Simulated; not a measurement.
Relaxing NiAs-type AcSe

Computed with an electronic-structure code (plane waves, PAW, 600 eV cutoff): PBEsol, scalar-relativistic, no spin polarisation, 10×10×4 k-mesh, Gaussian smearing of 0.05 eV. The datasets are the program's generated set soft_2.

The start was a prototype's sites filled with these elements, not a measured cell.

The first cell:

```
CELL_PARAMETERS angstrom
4.99132 0.00000 0.00000
-2.49566 4.32261 0.00000
0.00000 0.00000 6.95668
ATOMIC_POSITIONS crystal
Ac 0.00000 0.00000 0.00000
Ac 0.00000 0.00000 0.50000
Se 0.33333 0.66667 0.25000
Se 0.66667 0.33333 0.75000
```

The first steps of the search for zero pressure:

```csv
run,level,k-mesh,kind,V (Å³/atom),P (GPa),gap on the mesh (eV)
1,PBEsol,4×4×4,fixed cell,37.52,-5.3,metal
2,PBEsol,4×4×4,"shape and atoms relaxed, volume fixed",37.52,-7.4,metal
```

(1) At which volume does PBEsol reach zero pressure?

Answer:

(1) 30.93 Å³/atom, about 17.6 % under the start.

The steps that followed:

```csv
run,level,k-mesh,kind,V (Å³/atom),P (GPa),E − E(final) (meV/atom),gap on the mesh (eV)
3,PBEsol,4×4×4,"shape and atoms relaxed, volume fixed",35.67,-5.9,–,metal
4,PBEsol,4×4×4,"shape and atoms relaxed, volume fixed",33.88,-4.3,–,metal
5,PBEsol,4×4×4,"shape and atoms relaxed, volume fixed",32.19,-2.7,–,metal
6,PBEsol,4×4×4,"shape and atoms relaxed, volume fixed",30.58,0.1,–,metal
7,PBEsol,10×10×4,"shape and atoms relaxed, volume fixed",30.58,0.8,0.8,metal
8,PBEsol,10×10×4,"shape and atoms relaxed, volume fixed",30.74,0.4,0.2,metal
9,PBEsol,10×10×4,"shape and atoms relaxed, volume fixed",30.93,0.0,0.0,metal
```

The final structure (symmetry read at 0.01 Å). Symmetry: P6_3/mmc, No. 194, hexagonal system. The conventional cell has a = 4.231 Å, b = 4.231 Å, c = 7.982 Å, α = 90.00°, β = 90.00°, γ = 120.00°. Ac (site symmetry -3m) has 6 Se at 3.15 Å as nearest neighbours. Se (site symmetry -6m2) has 6 Ac at 3.15 Å as nearest neighbours. (Shells end 15 % past the nearest neighbour.)

| atom | site | symmetry | x | y | z |
| --- | --- | --- | --- | --- | --- |
| Ac | 2a | -3m. | 0.0000 | 0.0000 | 0.0000 |
| Se | 2c | -6m2 | 0.3333 | 0.6667 | 0.2500 |

At the final geometry the gap, band path included, is zero (metallic). The equation of state gives B0 = 64 GPa and B0′ = 4.4. Against the elements' standard states, run alike and uncorrected, the formation energy is -1.74 eV/atom. The runs in the table took roughly 9 core-minutes.

**Reading the result.**

A formal count (Ac³⁺, Se²⁻) leaves 1 electron a formula unit beyond the anions' closed shells. It goes into the bands above the anion p states, which fits the metal found.

No spin–orbit coupling, a notable omission for heavy elements.
